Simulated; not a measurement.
Relaxed candidate structures of CdTe:

A. Fm-3m (No. 225), cF8, rock salt type; a = 6.0831 Å, b = 6.0831 Å, c = 6.0831 Å, α = 90.00°, β = 90.00°, γ = 90.00°; Cd 4a (0.000, 0.000, 0.000); Te 4b (0.500, 0.500, 0.500)

B. P4₂/mmc (No. 131), tP4; a = 4.3767 Å, b = 4.3767 Å, c = 7.3628 Å, α = 90.00°, β = 90.00°, γ = 90.00°; Te 2c (0.000, 0.500, 0.000); Cd 2e (0.000, 0.000, 0.250)

C. P6₂22 (No. 180), hP6; a = b = 4.5626 Å, c = 10.4661 Å, α = β = 90.00°, γ = 120.00°; Cd 3c (0.500, 0.000, 0.000); Te 3d (0.500, 0.000, 0.500)

D. F-43m (No. 216), cF8, zinc blende type; a = b = c = 6.557 Å, α = β = γ = 90.00°; Te 4c (0.250, 0.250, 0.250); Cd 4a (0.000, 0.000, 0.000)

Q: Rank these by energy per atom (lowest first), as r2SCAN (plane waves to 500 eV, PAW, scalar-relativistic) gives it.

A: D (reference), C (+97 meV/atom), A (+0.17 eV/atom), B (+0.33 eV/atom)

Q: Give each candidate's band gap.

A: No gap: A, B. C: 0.60 eV (no spin-orbit coupling); D: 1.17 eV (no spin-orbit coupling).

 4 generated cells of layers, chains or molecules, poorly bound without dispersion, are left out. Each run could gain symmetry but not lose that of its start, so entries can be saddle points. From databases, or of a type measured for this composition: Fm-3m, cF8, rock salt type; F-43m, cF8, zinc blende type; the others are generated cells (placed on structure types, drawn at random, substituted or restacked) that were not matched to a known phase here. Static energies at zero pressure. The runs use different k-meshes, so differences are rounded accordingly. No spin polarisation in the result. Without spin-orbit coupling the bands of the heavy element are not split, so the gap can be far off.
